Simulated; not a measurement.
CoO (rock salt, space group No. 225) at seven volumes, HSE06 in a plane-wave PAW code, scaled uniformly. One row is withheld.

```json
[
 {"V (Å³/atom)": "8.443", "P (GPa)": "25.00"},
 {"V (Å³/atom)": "8.721", "P (GPa)": "?"},
 {"V (Å³/atom)": "8.999", "P (GPa)": "7.00"},
 {"V (Å³/atom)": "9.278", "P (GPa)": "0.00"},
 {"V (Å³/atom)": "9.556", "P (GPa)": "-5.93"},
 {"V (Å³/atom)": "9.834", "P (GPa)": "-10.97"},
 {"V (Å³/atom)": "10.113", "P (GPa)": "-15.24"}
]
```

Question: Fit the shown pressures and predict the withheld one.

Answer: P = (3/2)B₀(x^(7/2) − x^(5/2))[1 + (3/4)(B′ − 4)(x − 1)] with x = (V₀/V)^(2/3). Least squares on the six rows gives V₀ = 9.278 Å³/atom, B₀ = 214 GPa, B′ = 4.49. At V = 8.721, x = 1.0421 and P = 15.23 GPa. The run itself gave 15.25 GPa.

Space group Fm-3m (rock salt). Symmetry was held in the HSE06 relaxation. Magnetic state: ferromagnetic, the only order run, not a proven ground state. The cell computed holds one magnetic atom, so no antiferromagnetic order was within reach. Textbook magnetic order: antiferromagnetic. Other orbital occupations within this spin state were not tried. The hybrid run found no gap on its 10×10×10 k-mesh, whereas real CoO is an insulator: the pressures and the fitted B₀ belong to this metallic ferromagnetic state, not to the true ground state.

Potentials: the later of the program's two PAW sets.
